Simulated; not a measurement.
Input file for the unnamed code:

Unnamed-code input:
```yaml
crystal:
  lattice:
    - [-4.8578020655, 4.8578020655, 4.8578020655]
    - [4.8578020655, -4.8578020655, 4.8578020655]
    - [4.8578020655, 4.8578020655, -4.8578020655]
  atoms:
    - { symbol: La, position: [0.875, 0.125, 0.75] }
    - { symbol: La, position: [0.625, 0.375, 0.25] }
    - { symbol: La, position: [0.75, 0.875, 0.125] }
    - { symbol: La, position: [0.25, 0.625, 0.375] }
    - { symbol: La, position: [0.125, 0.75, 0.875] }
    - { symbol: La, position: [0.375, 0.25, 0.625] }
    - { symbol: Te, position: [0.649928389, 0.649928389, 0.649928389] }
    - { symbol: Te, position: [0.350071611, 0.5, 0.0] }
    - { symbol: Te, position: [0.5, 0.0, 0.850071611] }
    - { symbol: Te, position: [0.0, 0.350071611, 0.5] }
    - { symbol: Te, position: [0.850071611, 0.5, 0.0] }
    - { symbol: Te, position: [0.149928389, 0.149928389, 0.149928389] }
    - { symbol: Te, position: [0.0, 0.850071611, 0.5] }
    - { symbol: Te, position: [0.5, 0.0, 0.350071611] }
kpoints:
  mp_grid: { grid: [6, 6, 6] }
hamiltonian:
  xc: r2scan
  pseudopotentials: { kind: paw }
scf:
  occupations: { method: gaussian, width: 0.05 }
relax:
  f_tol: 0.01
  max_steps: 60
  cell: { stress_tol: 0.008 }
output: { eigenvalues: true }
```

Output (shortened):

```
Relaxation: its limit of steps is 60 (relax.max_steps)
Pseudopotentials: kind: paw
Pseudopotential: La, paw, valence charge 11
Pseudopotential: Te, paw, valence charge 16
Functional definition: r2SCAN
Crystal: 14 atoms, lattice volume = 458.542 Å³
Basis set: ecut = 500 eV, 11537 PW (Γ), exchange–correlation on 256×256×256 points (64 copies of the dense FFT grid, shifted against one another)
Bands: 117, of which v1, the nominal top of the filled ones, is band 97 counted from 1 (96 counted from 0)
Symmetry: 24 space group operations
Space group: I-43d (ITA 220), of the structure as read, at distance tolerance 7.7e-5 Å
k-points: 16 of 216 (time reversal used)
PAW frozen core: La, regenerated for the run's functional
PAW frozen core: Te, regenerated for the run's functional
Initial wavefunctions: pseudopotential atomic-orbital guess
Eigensolver: davidson
Functional: x = r2scan, c = r2scan; τ floored in thin density (d = 2e-4 eV/Å³)
all-band conjugate gradients solve this SCF's bands
SCF 1 converged in 9 iterations: F = -93572.644389 eV  dr2 = 1.45e-9
relax step   1: F+E_penalty+E_count = -93572.64438855 eV  Δ(F+E_penalty+E_count) = +0.000e0 eV  max|allowed force component| = 4.771e-3 eV/Å  Δτ_max = 0.0000 Å  P = -0.013 GPa  Ω = 458.542 Å³  (9 SCF iters, dr2 threshold 1.00e-7 eV, accepted)
density extrapolation: transplant  |δρ|_rms = 2.109e-2 e/Å³  SAD shift = 6.391e-3 e/Å³
Crystal: 14 atoms, lattice volume = 458.296 Å³
Initial density: handed on by an earlier stage of this run
Initial wavefunctions: those handed on with the density
SCF 2 converged in 7 iterations: F = -93572.644469 eV  dr2 = 1.83e-10
relax step   2: F+E_penalty+E_count = -93572.64446900 eV  Δ(F+E_penalty+E_count) = -8.045e-5 eV  max|allowed force component| = 1.816e-3 eV/Å  Δτ_max = 0.0027 Å  P = +0.031 GPa  Ω = 458.296 Å³  energy of the carried Pulay correction = +3.842e-5 eV  (7 SCF …
density extrapolation: transplant  |δρ|_rms = 2.111e-2 e/Å³  SAD shift = 1.495e-3 e/Å³
Crystal: 14 atoms, lattice volume = 458.514 Å³
SCF 3 converged in 5 iterations: F = -93572.644465 eV  dr2 = 1.28e-9
relax step   3: F+E_penalty+E_count = -93572.64446471 eV  Δ(F+E_penalty+E_count) = +4.290e-6 eV  max|allowed force component| = 7.512e-5 eV/Å  Δτ_max = 0.0006 Å  P = +0.002 GPa  Ω = 458.514 Å³  energy of the carried Pulay correction = +4.441e-6 eV  (5 SCF …
Crystal: 14 atoms, lattice volume = 458.514 Å³
Initial wavefunctions: pseudopotential atomic-orbital guess (no wavefunctions were taken with the density)
SCF 4 converged in 8 iterations: F = -93572.644457 eV  dr2 = 1.32e-13
relax step   4: F+E_penalty+E_count = -93572.64445693 eV  Δ(F+E_penalty+E_count) = +7.780e-6 eV  max|allowed force component| = 7.060e-5 eV/Å  Δτ_max = 0.0000 Å  P = +0.002 GPa  Ω = 458.514 Å³  stress off target by 1.53e-3 GPa  SCF on the basis re-selected at …
SCF converged after 8 iterations
Stability not checked: this state was not tested for a lower state beside it, because too few of the mixer's solves of this state at the end of the SCF gave a …
Free energy (F): -93572.644457 eV
Harris-Foulkes:  -93572.644457 eV  (|F-HF|=2.91e-11)
Internal energy: -93572.629045 eV  (E = F + TS)
E sigma→0 (E₀):  -93572.636751 eV
Entropy (-TS):   -0.015412 eV (-1.101 meV/atom)
Fermi energy:    11.876950 eV
--- Per-component energies (eV) ---
  E_band       = -2234.723873
  E_kinetic    = 2591.825897
  E_local      = -11878.683995  (includes V_loc(G=0)·N_el)
  E_nonlocal   = -1907.086596
  E_hartree    = 7120.069851
  E_xc         = -1718.359062
  E_vxc        = -1856.682781  (∫ρ·V_xc dr)
  E_paw        = -70128.405052  (= ΣΔE_a)
  E_vpaw       = -3525.147618  (= ΣTr[D̂ρ^β])
  E_aug_tail   = -0.000286  (compensation charges beyond the density's cutoff)
  E_vtau       = 100.911823  (kinetic-family band-sum trace: ∫τ·v_τ [+ j·A + Jᵃ·Aᵃ] dr)
  E_ewald      = -17654.679719
  E_core_change = 2.689918  (= ΣΔE_core)
  E_smearing   = -0.015412  (= −TS)
  E_closure    = 0.000000  (closes the sum)
  Σ components = -93572.644457   (vs F -93572.644457, Δ=0.00e0)
--- Forces (eV/Å), atoms counted from 1 ---
  atom   1  La     0.00000000     0.00000000     0.00000000
  atom   2  La     0.00000000     0.00000000     0.00000000
  atom   3  La     0.00000000     0.00000000     0.00000000
  atom   4  La     0.00000000     0.00000000     0.00000000
  atom   5  La     0.00000000     0.00000000     0.00000000
  atom   6  La     0.00000000     0.00000000     0.00000000
  atom   7  Te    -0.00007060    -0.00007060    -0.00007060
  atom   8  Te    -0.00007060     0.00007060     0.00007060
  atom   9  Te     0.00007060     0.00007060    -0.00007060
  atom  10  Te     0.00007060    -0.00007060     0.00007060
  atom  11  Te    -0.00007060     0.00007060     0.00007060
  atom  12  Te    -0.00007060    -0.00007060    -0.00007060
  atom  13  Te     0.00007060    -0.00007060     0.00007060
  atom  14  Te     0.00007060     0.00007060    -0.00007060
  max |Σ_I F_I| component: 8.10e-18 eV/Å
--- Stress (GPa, compression-positive) ---
        0.001526       0.000000       0.000000
        0.000000       0.001526       0.000000
        0.000000       0.000000       0.001526
  P = ⅓ Tr σ = 0.0015 GPa (0.015 kbar)
  The stress holds the Pulay correction. Without it, at fixed plane waves, as pw.x and ABINIT print it: P = -0.0235 GPa
  The stress includes an estimate of the error left by incomplete SCF convergence (largest component  0.0000 GPa …
--- Band table (eV; the first three rows and the last of 16) ---
  k-point 0: bands = ["-26.4829", "-26.4829", "-26.4829", "-26.4821", "-26.4821", "-26.4814", "-26.4814", "-26.4814", "-26.4805", "-26.4805", "-26.4803", "-26.4803", "-26.4803", "-26.4801", "-26.4801", "-26.4801", "-26.4709", "-26.4700", "-26.4700", …
  k-point 1: bands = ["-26.4832", "-26.4830", "-26.4828", "-26.4821", "-26.4819", "-26.4813", "-26.4813", "-26.4811", "-26.4806", "-26.4805", "-26.4804", "-26.4803", "-26.4803", "-26.4802", "-26.4801", "-26.4801", "-26.4708", "-26.4701", "-26.4699", …
  k-point 2: bands = ["-26.4836", "-26.4834", "-26.4824", "-26.4817", "-26.4817", "-26.4813", "-26.4811", "-26.4809", "-26.4808", "-26.4806", "-26.4804", "-26.4804", "-26.4803", "-26.4802", "-26.4801", "-26.4800", "-26.4706", "-26.4702", "-26.4696", …
  k-point 15: bands = ["-26.4824", "-26.4824", "-26.4824", "-26.4824", "-26.4824", "-26.4824", "-26.4807", "-26.4807", "-26.4807", "-26.4807", "-26.4803", "-26.4803", "-26.4803", "-26.4803", "-26.4803", "-26.4803", "-26.4695", "-26.4695", "-26.4695", …
  band table: 117 of 117 bands, residual norms ≤ 1.0e-3 eV
--- Relaxed structure (3 steps of the walk, 3 accepted, 1 SCFs on fresh bases) ---
  F+E_penalty+E_count = -93572.64445693 eV   max|allowed force component| = 7.060e-5 eV/Å   (the final SCF, on the basis selected at the relaxed cell)
to start a new deck from the relaxed geometry:
  cell:  # Å, volume = 458.5139 Å³
    - [-4.857701555567686, 4.857701555567686, 4.857701555567686]
    - [4.857701555567686, -4.857701555567686, 4.857701555567686]
    - [4.857701555567686, 4.857701555567686, -4.857701555567686]
  atoms:
    - { symbol: La, position: [0.875, 0.12499999999999996, 0.75] }
    - { symbol: La, position: [0.625, 0.375, 0.25] }
    - { symbol: La, position: [0.75, 0.875, 0.12499999999999999] }
    - { symbol: La, position: [0.25000000000000006, 0.625, 0.375] }
    - { symbol: La, position: [0.12500000000000003, 0.75, 0.875] }
    - { symbol: La, position: [0.375, 0.25, 0.625] }
    - { symbol: Te, position: [0.6496779292081285, 0.6496779292081285, 0.6496779292081285] }
    - { symbol: Te, position: [0.35032207079187166, 0.5000000000000001, 0.0] }
    - { symbol: Te, position: [0.5, 0.0, 0.8503220707918715] }
    - { symbol: Te, position: [0.0, 0.35032207079187166, 0.5000000000000001] }
    - { symbol: Te, position: [0.8503220707918715, 0.5, 0.0] }
    - { symbol: Te, position: [0.14967792920812842, 0.14967792920812842, 0.14967792920812842] }
    - { symbol: Te, position: [0.0, 0.8503220707918715, 0.5] }
    - { symbol: Te, position: [0.5000000000000001, 0.0, 0.35032207079187166] }
```

Cost: roughly 13 core-minutes on shared cores.

The first step of the workflow began from a Materials Project structure, measured or hypothetical; the Crystallography Open Database files this formula in space group No. 220, but the cells were not matched. Whether it is the stable phase at ambient conditions was not checked. Symmetry was held in the r²SCAN relaxation; whether a distortion lowers the energy is not shown. Spin–orbit coupling is left out wherever it is not named.

Potentials: the later of the program's two PAW sets.

The unnamed code is a plane-wave DFT program.
